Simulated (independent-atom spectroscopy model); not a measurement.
Model calculation of the refractive index n = 1 − δ + i β from Henke atomic scattering factors, independent atoms; the tables cover 30 eV to 30 keV.

The intended calculation: Zr₂Ga, density 6.846 g/cm³, photon energy 1253.6 eV.

Problem. This was typed. What does the program do?

```yaml
formula: Zr2Ga
density: 6.846   # g/cm3
photon_energy: 1.2536   # eV
```

Solution. It refuses the input: photon energy outside the tables. The energy was typed in keV where eV is read. The sound input gives δ = 6.280e-04 and β = 2.045e-04.
